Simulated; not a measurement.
Input:

Input:
```yaml
crystal:
  lattice:
    - [3.1429220453, 0.0, 0.0]
    - [-1.5714610227, 2.7218503334, 0.0]
    - [0.0, 0.0, 3.5242976452]
  atoms:
    - { symbol: Sc, position: [0.0, 0.0, 0.0] }
    - { symbol: B, position: [0.6666666667, 0.3333333333, 0.5] }
    - { symbol: B, position: [0.3333333333, 0.6666666667, 0.5] }
kpoints:
  mp_grid: { grid: [15, 15, 12] }
  band_path:
    path:
      - [[0.0, 0.0, 0.0], [0.5, 0.0, 0.0], [0.3333333333, 0.3333333333, 0.0], [0.0, 0.0, 0.0], [0.0, 0.0, 0.5], [0.5, 0.0, 0.5], [0.3333333333, 0.3333333333, 0.5], [0.0, 0.0, 0.5]]  # Γ-M-K-Γ-A-L-H-A
      - [[0.5, 0.0, 0.5], [0.5, 0.0, 0.0]]  # L-M
      - [[0.3333333333, 0.3333333333, 0.5], [0.3333333333, 0.3333333333, 0.0]]  # H-K
    npoints: 12
hamiltonian:
  xc: r2scan
  pseudopotentials: { kind: paw }
scf:
  n_extra_bands: 8
  convergence: { dr2_threshold: 0.0000000001 }
  occupations: { method: gaussian, width: 0.05 }
checkpoint: { write: metal.run }
output:
  forces: true
  stress: true
  eigenvalues: true
  cutoff_correction: 700 eV
  dos:
    e_range: [-15.0, 12.0]
    de: 0.05
    nscf_kmesh: { grid: [23, 23, 18] }
    projected: { site_lists: { cell: [B, Sc] } }
```

Output (shortened):

```
Pseudopotential: Sc, paw, valence charge 11
Pseudopotential: B, paw, valence charge 3
Functional definition: r2SCAN
Crystal: 3 atoms, lattice volume = 30.149 Å³
Basis set: ecut = 500 eV, 781 PW (Γ), exchange–correlation on 96×96×108 points (64 copies of the dense FFT grid, shifted against one another)
Bands: 17, of which v1, the nominal top of the filled ones, is band 9 counted from 1 (8 counted from 0)
Symmetry: 24 space group operations
Space group: P6/mmm (ITA 191), of the structure as read, at distance tolerance 3.1e-5 Å
k-points: 189 of 2700
SCF iter   1: F=—  HF=-2456.352286 eV  |F-HF|=—  |Δ(HF+E_count)|=         —  Δρ=1.05e-2  dr2=4.14e-2  dr2_τ=2.39e-1  ethr=1.77e-3  ⟨swp⟩=5.1  Hψ=14330  notcnv=0  defer=30
preconditioner: auto → none
SCF iter   2: F=—  HF=-2456.428679 eV  |F-HF|=—  |Δ(HF+E_count)|=   7.64e-2  Δρ=5.52e-3  dr2=1.12e-2  dr2_τ=2.54e-4  ethr=2.43e-4  ⟨swp⟩=2.0  Hψ=6672  notcnv=0  defer=510
SCF iter   3: F=—  HF=-2456.428141 eV  |F-HF|=—  |Δ(HF+E_count)|=   5.38e-4  Δρ=1.21e-3  dr2=7.00e-4  dr2_τ=5.24e-5  ethr=6.60e-5  ⟨swp⟩=2.6  Hψ=4994  notcnv=0  defer=510
SCF iter   4: F=—  HF=-2456.428050 eV  |F-HF|=—  |Δ(HF+E_count)|=   9.06e-5  Δρ=3.74e-4  dr2=3.62e-5  dr2_τ=1.30e-6  ethr=4.12e-6  ⟨swp⟩=2.3  Hψ=3442  notcnv=0  defer=510
SCF iter   5: F=—  HF=-2456.428064 eV  |F-HF|=—  |Δ(HF+E_count)|=   1.36e-5  Δρ=1.44e-4  dr2=5.37e-6  dr2_τ=1.25e-7  ethr=2.13e-7  ⟨swp⟩=2.1  Hψ=4061  notcnv=0  defer=510
SCF iter   6: F=—  HF=-2456.428067 eV  |F-HF|=—  |Δ(HF+E_count)|=   3.64e-6  Δρ=1.97e-5  dr2=1.88e-7  dr2_τ=2.13e-9  ethr=3.16e-8  ⟨swp⟩=2.0  Hψ=3518  notcnv=0  defer=510
SCF iter   7: F=—  HF=-2456.428067 eV  |F-HF|=—  |Δ(HF+E_count)|=   4.86e-8  Δρ=2.12e-6  dr2=1.10e-9  dr2_τ=6.86e-11  ethr=1.11e-9  ⟨swp⟩=2.0  Hψ=3542  notcnv=0  defer=510
SCF iter   8: F=-2456.428067 eV  HF=-2456.428067 eV  |F-HF|=1.55e-11  |Δ(HF+E_count)|=  7.50e-10  Δρ=4.22e-7  dr2=5.71e-11  dr2_τ=1.94e-12  ethr=1.00e-12  ⟨swp⟩=8.2  Hψ=13334  notcnv=0
SCF 1 converged in 8 iterations: F = -2456.428067 eV  dr2 = 5.71e-11
NSCF: frozen V_eff on 111 k-points
NSCF: frozen V_eff on 560 k-points
SCF converged after 8 iterations
Free energy (F): -2456.428067 eV
Harris-Foulkes:  -2456.428067 eV  (|F-HF|=1.55e-11)
Internal energy: -2456.426897 eV  (E = F + TS)
E sigma→0 (E₀):  -2456.427482 eV
Entropy (-TS):   -0.001170 eV (-0.390 meV/atom)
Estimated correction to a cutoff of 700 eV: -0.004252 eV
Fermi energy:    12.224047 eV
--- Per-component energies (eV) ---
  E_band       = -104.523086
  E_kinetic    = 361.949465
  E_local      = -732.084743  (includes V_loc(G=0)·N_el)
  E_nonlocal   = 102.252651
  E_hartree    = 252.203763
  E_xc         = -165.452864
  E_vxc        = -227.300059  (∫ρ·V_xc dr)
  E_paw        = -1123.966764  (= ΣΔE_a)
  E_vpaw       = -126.876761  (= ΣTr[D̂ρ^β])
  E_aug_tail   = 0.000002  (compensation charges beyond the density's cutoff)
  E_vtau       = 13.129007  (kinetic-family band-sum trace: ∫τ·v_τ [+ j·A + Jᵃ·Aᵃ] dr)
  E_ewald      = -1151.053032
  E_core_change = -0.275376  (= ΣΔE_core)
  E_smearing   = -0.001170  (= −TS)
  E_closure    =  0.000000  (closes the sum)
  Σ components = -2456.428067   (vs F -2456.428067, Δ=0.00e0)
  [band-id]    e_kinetic+e_local+e_nonlocal+2·e_hartree+e_vxc+e_vpaw+e_augmentation_tail+e_vtau = -104.522912   (vs E_band -104.523086, Δ=1.73e-4)
--- Forces (eV/Å), atoms counted from 1 ---
  atom   1  Sc     0.00000000     0.00000000     0.00000000
  atom   2  B      0.00000000     0.00000000     0.00000000
  atom   3  B      0.00000000     0.00000000     0.00000000
  max |Σ_I F_I| component: 7.40e-17 eV/Å
--- Stress (GPa, compression-positive) ---
        0.016328       0.000000       0.000000
        0.000000       0.016328       0.000000
        0.000000       0.000000       0.010819
  P = ⅓ Tr σ = 0.0145 GPa (0.145 kbar)
--- Band table (eV; the first three rows and the last of 189) ---
  k-point 0: bands = ["-38.2841", "-16.0225", "-15.7139", "-15.7139", "-0.2904", "10.3303", "11.2499", "11.2499", "11.8733", "16.4723", "16.4723", "17.2904", "17.2904", "19.0081", "19.0081", "19.2873", "21.8550"]
  k-point 1: bands = ["-38.2833", "-16.0351", "-15.7130", "-15.7130", "-0.2116", "9.7421", "11.3096", "11.3096", "12.4203", "16.1812", "16.1812", "17.1443", "17.1443", "19.3039", "19.4099", "19.4099", "22.0880"]
  k-point 2: bands = ["-38.2814", "-16.0694", "-15.7107", "-15.7107", "0.0147", "8.7445", "11.4848", "11.4848", "13.3049", "15.6173", "15.6173", "16.7421", "16.7421", "19.3519", "20.2927", "20.2927", "22.0072"]
  k-point 188: bands = ["-38.1954", "-16.0526", "-16.0418", "-16.0418", "4.5198", "4.5198", "7.6821", "10.4870", "10.4870", "16.9555", "18.2303", "18.2303", "18.6861", "18.6861", "20.4247", "23.8104", "23.8104"]
```

Cost: roughly 28 core-seconds on shared cores.

The workflow started from a Materials Project entry (that database holds measured and hypothetical structures alike); the Crystallography Open Database files this formula in space group No. 191, but the cells were not matched. Its standing as an ambient phase is unchecked. The cell was relaxed with r²SCAN under the symmetry of its start; whether a distortion lowers the energy is not shown. No spin polarisation was allowed.

Potentials: the later of the program's two PAW sets.

The program is a plane-wave DFT code.
